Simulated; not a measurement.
S in space group P6_3/mmc (No. 194; S on 2c) at seven volumes, the unnamed program at the PBE level (PAW), shape and atoms relaxed at each. One row is withheld.

| V (Å³/atom) | P (GPa) |
|---|---|
| 15.541 | 7.80 |
| 16.053 | 4.76 |
| 16.565 | ? |
| 17.078 | 0.00 |
| 17.590 | -1.94 |
| 18.102 | -3.58 |
| 18.615 | -4.87 |

Fit the shown pressures and predict the withheld one.

P = (3/2)B₀(x^(7/2) − x^(5/2))[1 + (3/4)(B′ − 4)(x − 1)] with x = (V₀/V)^(2/3). Least squares on the six rows gives V₀ = 17.068 Å³/atom, B₀ = 68.1 GPa, B′ = 4.29. At V = 16.565, x = 1.0201 and P = 2.17 GPa. The run itself gave 2.25 GPa.

A made-up cell: these elements were put on the sites of a structure type; neither database checked (COD, Materials Project) lists it. It is not the phase usual at ambient conditions (space group No. 70). The PBE relaxation kept the symmetry of its start; its stability against distortions is not shown here. Unlike the ambient phase, it holds no S₈ rings.

Potentials: the later of the program's two PAW sets.
